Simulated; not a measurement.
## Structure search for Hf2Pd2Se2Br2O3

Level of theory: DFT PBE, scalar-relativistic, plane waves, PAW. Settings: cutoff 420 eV, Γ-centred meshes spaced at most about 0.3 Å⁻¹, and about 0.25 Å⁻¹ or finer for metals (2π included), Gaussian smearing. Spin is collinear in cells that carry moments; the others ran without spin or lost their moments.

The zero of energy is the elements' standard structures at the same level (O₂ as a molecule); no fitted shifts are applied. The references include crystalline Br.

Temperature and zero-point effects are left out. Only the structures computed here compete, so a lower one can exist. No dispersion correction is applied, so the spacing and binding between layers, chains or molecules are poorly described (Cm at 30.0 Å³/atom, P-4m2), and this can change margins and order among such cells. Spin–orbit coupling, which can matter for Hf, is left out. Kohn–Sham gaps at this level usually fall short of measured ones. The reference forms of Br and Se are held partly by dispersion forces, which this level lacks. Another magnetic order may lie lower.

Invented guesses were relaxed alike, and ends that match in structure, energy and magnetic state were merged. ΔE counts from the first row. Coordination counts Br, O or Se atoms around Hf and Pd (for each partner element, those within 1.25 times its shortest distance or 1.15 times the sum of covalent radii, where it is the nearest in units of that sum or under 1.3; a plus sign parts groups by distance over the sum of covalent radii; a slash parts the counts of unlike sites).

| # | reached from | type and space group | atoms | Å³/atom | coordination | ΔE (meV/atom) | gap on mesh (eV) | moments |
| --- | --- | --- | --- | --- | --- | --- | --- | --- |
| 1 | Hf/Pd/vacancy ordered on a cell of Dy5S7 and Se/Br/O on S | Cm (No. 8) | 11 | 30.0 | Hf 6, Pd 2+2/4 | 0 | 0.84 | none |
| 2 | Se/Br/O ordered on a cell of Sm2Ge2O7 | P1 (No. 1) | 11 | 20.4 | Hf 6, Pd 4/5 | 146 | 0.17 | none |
| 3 | a cell proposed by chemical analogy | Immm (No. 71) | 11 | 22.6 | Hf 3+2+1, Pd 3 | 164 | 0.00 | none |
| 4 | Hf/Pd ordered on a cell of Nd4S7 and Se/Br/O on S | Cm (No. 8) | 11 | 23.4 | Hf 5, Pd 3/4+2 | 209 | 0.00 | none |
| 5 | a cell proposed by chemical analogy | P-4m2 (No. 115) | 11 | 21.8 | Hf 8, Pd 4 | 303 | 0.00 | parallel, 0.5 μB |
| 6 | random cell | P-1 (No. 2) | 11 | 22.7 | Hf 5, Pd 2+2+2/4+2 | 323 | 0.00 | none |
| 7 | random cell | P6mm (No. 183) | 11 | 22.3 | Hf 3+1+3, Pd 1+3 | 427 | 0.00 | parallel, 0.4 μB |
| 8 | random cell | P-3m1 (No. 164) | 11 | 22.6 | Hf 3+7, Pd 2+3 | 520 | 0.00 | none |

The lowest: Space group Cm (No. 8), monoclinic, a = 15.354 Å, b = 3.419 Å, c = 13.208 Å, β = 107.6°. Hf on its first site has 2 O at 1.97 Å, 1 O at 2.13 Å, 1 Se at 2.76 Å and 2 Br at 2.82 Å; Pd on its first site is surrounded by 2 O at 2.23 Å, 2 Se at 2.41 Å, 1 Pd at 3.20 Å and 2 Hf at 3.33 Å; around Se on its first site lie 2 Pd at 2.42 Å and 1 Hf at 2.76 Å; around Br on its first site lie 2 Hf at 2.82 Å, 1 Hf at 3.06 Å and 3 O at 3.21–3.22 Å; around O on its first site lie 1 Hf at 1.87 Å and 2 Pd at 2.23 Å; 6 more sites not described. Its energy over the elements is −1.545 eV/atom. Whether it is stable depends on the other phases of the system, which aren't compared here. An observed structure of this formula, if there is one, may be missing.

```yaml
crystal:
  lattice:
    - [7.67722, -1.70971, 0.00000]
    - [7.67722, 1.70971, 0.00000]
    - [-3.99941, 0.00000, 12.58754]
  atoms:
    - { symbol: Hf, position: [0.05486, 0.05486, 0.93856] }
    - { symbol: Hf, position: [0.39372, 0.39372, 0.71691] }
    - { symbol: Pd, position: [0.82080, 0.82080, 0.49036] }
    - { symbol: Pd, position: [0.67714, 0.67714, 0.25693] }
    - { symbol: Se, position: [0.07768, 0.07768, 0.15435] }
    - { symbol: Se, position: [0.21009, 0.21009, 0.41200] }
    - { symbol: Br, position: [0.41355, 0.41355, 0.95480] }
    - { symbol: Br, position: [0.75396, 0.75396, 0.71349] }
    - { symbol: O, position: [0.40299, 0.40299, 0.57873] }
    - { symbol: O, position: [0.61446, 0.61446, 0.92698] }
    - { symbol: O, position: [0.96906, 0.96906, 0.77831] }
```

The second: Space group P1 (No. 1), triclinic, a = 5.761 Å, b = 5.870 Å, c = 6.872 Å, α = 96.3°, β = 102.5°, γ = 95.1°. Hf on its first site has 3 O at 2.03–2.08 Å, 2 Se at 2.68–2.78 Å, 1 Br at 2.79 Å and 1 Hf at 3.18 Å; Pd on its first site is surrounded by 1 O at 2.15 Å, 1 Br at 2.41 Å, 1 Se at 2.46 Å, 1 Br at 2.69 Å and 1 Se at 2.93 Å; Se on its first site has 1 Pd at 2.46 Å and 2 Hf at 2.78–2.80 Å; around Br on its first site lie 2 Pd at 2.41–2.55 Å and 1 Hf at 2.79 Å; around O on its first site lie 2 Hf at 2.03 Å and 1 Pd at 2.15 Å; 6 more sites not described. Counting Br, O or Se atoms around Hf and Pd, the first has Hf 6, Pd 2+2/4 and the second has Hf 6, Pd 4/5. Cells relaxed within their symmetry can be saddle points. Some types were kept out of the candidates beforehand, so the set may lack a known form.
